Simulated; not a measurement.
TaS2:
```xyz
3
Lattice="1.6704 0.9644 6.9864 -1.6704 0.9644 6.9864 0.0000 -1.9288 6.9864" Properties=species:S:1:pos:R:3 pbc="T T T"
Ta     0.0000     0.0000    20.9591
S      0.0000     0.0000    15.5354
S      0.0000     0.0000    12.4096
```

Relaxed with PBE. Special points in fractions of this cell's reciprocal vectors: Γ (0.000, 0.000, 0.000); T (0.500, 0.500, 0.500); H2 (0.821, 0.179, 0.500); H0 (0.500, -0.179, 0.179); L (0.500, 0.000, 0.000); S0 (0.340, -0.340, 0.000); S2 (0.660, 0.000, 0.340); F (0.500, 0.000, 0.500).

List the band energies nearest the Fermi level at these points for plane-wave PAW PBE.

In eV from the Fermi level; about four levels below and three above (degenerate sets whole), none deeper than 8.9 eV; points with the same levels are listed once.

| k | below | above |
|---|---|---|
| Γ | -2.45 -2.45 -1.33 -1.33 -1.05 | 0.78 3.21 3.21 |
| T | -2.45 -2.45 -1.97 -1.32 -1.32 | 1.32 3.23 3.23 |
| H2 | -3.85 -3.47 -2.74 -1.76 | 0.65 2.36 4.20 |
| L | -2.92 -1.45 -1.27 -0.29 | 3.57 3.91 4.48 |
| S0 | -3.88 -3.48 -2.73 -1.77 | 0.66 2.33 4.20 |
| F | -2.90 -1.65 -1.31 -0.25 | 3.56 3.94 4.28 |

Space group R3m. The cell is a constructed one: a structure type filled with these elements; the Crystallography Open Database copy checked does not list it. It is not the phase usual at ambient conditions. The cell was relaxed with PBE under the symmetry of its start; whether a distortion lowers the energy is not shown. The run is not spin-polarised. The volume moved by 24 % from the start of the relaxation. A crystal of weakly bound layers computed without a dispersion correction: the cell and the soft elastic constants depend strongly on that. With an odd number of electrons in the cell and no spin polarisation, the count alone makes it a metal. Scalar-relativistic: spin–orbit coupling is off unless named, which matters more the heavier the elements.

Potentials: the later of the program's two PAW sets.
